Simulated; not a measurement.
Input:

Input:
```yaml
crystal:
  lattice:
    - [-2.1670792874, 2.1670792874, 5.2114089909]
    - [2.1670792874, -2.1670792874, 5.2114089909]
    - [2.1670792874, 2.1670792874, -5.2114089909]
  atoms:
    - { symbol: La, position: [0.0, 0.0, 0.0] }
    - { symbol: As, position: [0.3793656535, 0.3793656535, 0.0] }
    - { symbol: As, position: [0.6206343465, 0.6206343465, 0.0] }
    - { symbol: Pd, position: [0.25, 0.75, 0.5] }
    - { symbol: Pd, position: [0.75, 0.25, 0.5] }
kpoints:
  mp_grid: { grid: [13, 13, 13] }
  band_path:
    path:
      - [[0.0, 0.0, 0.0], [0.0, 0.0, 0.5], [0.25, 0.25, 0.25], [0.0, 0.5, 0.0], [0.0, 0.0, 0.0], [0.5, 0.5, -0.5], [0.2932294087, 0.7067705913, -0.2932294087]]  # Γ-X-P-N-Γ-M-S
      - [[-0.2932294087, 0.2932294087, 0.2932294087], [0.0, 0.0, 0.0]]  # S_0-Γ
      - [[0.0, 0.0, 0.5], [-0.0864588174, 0.0864588174, 0.5]]  # X-R
      - [[0.5, 0.5, -0.0864588174], [0.5, 0.5, -0.5]]  # G-M
    npoints: 12
hamiltonian:
  xc: r2scan
  pseudopotentials: { kind: paw }
scf:
  n_extra_bands: 10
  convergence: { dr2_threshold: 0.0000000001 }
  occupations: { method: gaussian, width: 0.05 }
checkpoint: { write: metal.run }
output:
  forces: true
  stress: true
  eigenvalues: true
  cutoff_correction: 700 eV
  dos:
    e_range: [-15.0, 12.0]
    de: 0.05
    nscf_kmesh: { grid: [20, 20, 20] }
    projected: { site_lists: { cell: [As, La, Pd] } }
```

Output (shortened):

```
La: projections on atomic orbitals take those of the free atom [Kr 4d10] 4f0 5s2 5p6 5d1 6s2, of charge +0.00 (hamiltonian.pseudopotentials.projection_atoms) …
Pseudopotential: La, paw, valence charge 11
Pseudopotential: As, paw, valence charge 15
Pseudopotential: Pd, paw, valence charge 18
Functional definition: r2SCAN
Crystal: 5 atoms, lattice volume = 97.896 Å³
Basis set: ecut = 500 eV, 2459 PW (Γ), exchange–correlation on 180×180×180 points (64 copies of the dense FFT grid, shifted against one another)
Bands: 49, of which v1, the nominal top of the filled ones, is band 39 counted from 1 (38 counted from 0)
Symmetry: 16 space group operations
Space group: I4/mmm (ITA 139), of the structure as read, at distance tolerance 4.6e-5 Å
k-points: 196 of 2197
SCF iter   1: F=—  HF=-29970.273353 eV  |F-HF|=—  |Δ(HF+E_count)|=         —  Δρ=1.44e-2  dr2=3.77e-1  dr2_τ=2.61e-2  ethr=1.77e-3  ⟨swp⟩=5.8  Hψ=33472  notcnv=0  defer=60
preconditioner: auto → Kerker (q_TF=auto, 2.621 Å⁻¹)
SCF iter   2: F=—  HF=-29970.299984 eV  |F-HF|=—  |Δ(HF+E_count)|=   2.66e-2  Δρ=6.67e-3  dr2=7.05e-2  dr2_τ=4.12e-3  ethr=4.90e-4  ⟨swp⟩=3.0  Hψ=14972  notcnv=0  defer=548
SCF iter   3: F=—  HF=-29970.291949 eV  |F-HF|=—  |Δ(HF+E_count)|=   8.04e-3  Δρ=2.65e-3  dr2=1.89e-2  dr2_τ=4.88e-4  ethr=9.16e-5  ⟨swp⟩=3.1  Hψ=12488  notcnv=0  defer=548
SCF iter   4: F=—  HF=-29970.289687 eV  |F-HF|=—  |Δ(HF+E_count)|=   2.26e-3  Δρ=9.71e-4  dr2=9.64e-4  dr2_τ=6.60e-5  ethr=2.45e-5  ⟨swp⟩=2.8  Hψ=13743  notcnv=0  defer=550
SCF iter   5: F=—  HF=-29970.289768 eV  |F-HF|=—  |Δ(HF+E_count)|=   8.10e-5  Δρ=3.59e-4  dr2=2.99e-4  dr2_τ=1.20e-5  ethr=1.25e-6  ⟨swp⟩=2.1  Hψ=16750  notcnv=0  defer=540
SCF iter   6: F=—  HF=-29970.289703 eV  |F-HF|=—  |Δ(HF+E_count)|=   6.43e-5  Δρ=1.60e-4  dr2=4.58e-5  dr2_τ=8.16e-7  ethr=3.89e-7  ⟨swp⟩=2.0  Hψ=14994  notcnv=0  defer=540
SCF iter   7: F=—  HF=-29970.289720 eV  |F-HF|=—  |Δ(HF+E_count)|=   1.66e-5  Δρ=8.90e-5  dr2=2.09e-5  dr2_τ=6.32e-7  ethr=5.95e-8  ⟨swp⟩=2.0  Hψ=13101  notcnv=0  defer=540
SCF iter   8: F=—  HF=-29970.289719 eV  |F-HF|=—  |Δ(HF+E_count)|=   3.68e-7  Δρ=2.54e-5  dr2=1.20e-6  dr2_τ=1.63e-8  ethr=2.72e-8  ⟨swp⟩=2.0  Hψ=11637  notcnv=0  defer=535
SCF iter  13: F=-29970.289692 eV  HF=-29970.289692 eV  |F-HF|=3.64e-12  |Δ(HF+E_count)|=  5.09e-11  Δρ=7.38e-8  dr2=6.58e-12  dr2_τ=2.12e-13  ethr=1.00e-12  ⟨swp⟩=9.5  Hψ=38334  notcnv=0
SCF 1 converged in 13 iterations: F = -29970.289692 eV  dr2 = 6.58e-12
NSCF: frozen V_eff on 112 k-points
NSCF: frozen V_eff on 641 k-points
SCF converged after 13 iterations
Free energy (F): -29970.289692 eV
Harris-Foulkes:  -29970.289692 eV  (|F-HF|=3.64e-12)
Internal energy: -29970.287323 eV  (E = F + TS)
E sigma→0 (E₀):  -29970.288508 eV
Entropy (-TS):   -0.002369 eV (-0.474 meV/atom)
Estimated correction to a cutoff of 700 eV: -0.013814 eV
Fermi energy:    15.469544 eV
--- Per-component energies (eV) ---
  E_band       = -839.144476
  E_kinetic    = 1432.760586
  E_local      = -8628.195688  (includes V_loc(G=0)·N_el)
  E_nonlocal   = -807.421590
  E_hartree    = 4117.429379
  E_xc         = -603.165885
  E_vxc        = -797.875051  (∫ρ·V_xc dr)
  E_paw        = -16681.575815  (= ΣΔE_a)
  E_vpaw       = -325.115760  (= ΣTr[D̂ρ^β])
  E_aug_tail   = 0.000210  (compensation charges beyond the density's cutoff)
  E_vtau       = 51.844196  (kinetic-family band-sum trace: ∫τ·v_τ [+ j·A + Jᵃ·Aᵃ] dr)
  E_ewald      = -8796.368043
  E_core_change = -3.750476  (= ΣΔE_core)
  E_smearing   = -0.002369  (= −TS)
  E_closure    = 0.000000  (closes the sum)
  Σ components = -29970.289692   (vs F -29970.289692, Δ=0.00e0)
  [band-id]    e_kinetic+e_local+e_nonlocal+2·e_hartree+e_vxc+e_vpaw+e_augmentation_tail+e_vtau = -839.144340   (vs E_band -839.144476, Δ=1.36e-4)
--- Forces (eV/Å), atoms counted from 1 ---
  atom   1  La     0.00000000     0.00000000     0.00000000
  atom   2  As     0.00000000     0.00000000    -0.00191674
  atom   3  As     0.00000000     0.00000000     0.00191674
  atom   4  Pd     0.00000000     0.00000000     0.00000000
  atom   5  Pd     0.00000000     0.00000000     0.00000000
  max |Σ_I F_I| component: 9.97e-18 eV/Å
--- Stress (GPa, compression-positive) ---
        0.004107       0.000000       0.000000
        0.000000       0.004107       0.000000
        0.000000       0.000000      -0.003082
  P = ⅓ Tr σ = 0.0017 GPa (0.017 kbar)
--- Band table (eV; the first three rows and the last of 196) ---
  k-point 0: bands = ["-71.5608", "-71.5519", "-36.5292", "-36.5150", "-36.5058", "-36.5058", "-36.4398", "-36.4398", "-21.5249", "-21.4648", "-21.4648", "-21.4301", "-21.4301", "-21.4240", "-21.3690", "-21.3667", "-21.3660", "-21.3615", "-18.6702", …
  k-point 1: bands = ["-71.5605", "-71.5521", "-36.5288", "-36.5154", "-36.5063", "-36.5017", "-36.4441", "-36.4395", "-21.5248", "-21.4649", "-21.4648", "-21.4302", "-21.4301", "-21.4239", "-21.3690", "-21.3666", "-21.3660", "-21.3615", "-18.6685", …
  k-point 2: bands = ["-71.5598", "-71.5528", "-36.5276", "-36.5165", "-36.5076", "-36.4903", "-36.4559", "-36.4385", "-21.5248", "-21.4652", "-21.4649", "-21.4304", "-21.4302", "-21.4239", "-21.3690", "-21.3663", "-21.3660", "-21.3615", "-18.6638", …
  k-point 195: bands = ["-71.5606", "-71.5520", "-36.5290", "-36.5153", "-36.5049", "-36.5049", "-36.4409", "-36.4408", "-21.5249", "-21.4648", "-21.4647", "-21.4302", "-21.4302", "-21.4240", "-21.3704", "-21.3653", "-21.3652", "-21.3621", "-18.6676", …
```

Cost: around 6 core-minutes (rough) on shared cores.

The workflow started from a Materials Project entry (that database holds measured and hypothetical structures alike); the Crystallography Open Database copy checked does not list it. Whether it is the stable phase at ambient conditions was not checked. Symmetry was held in the r²SCAN relaxation; whether a distortion lowers the energy is not shown. No spin polarisation was allowed. Scalar-relativistic: spin–orbit coupling is off unless named, which matters more the heavier the elements.

Potentials: the later of the program's two PAW sets.

The program is a plane-wave DFT code.
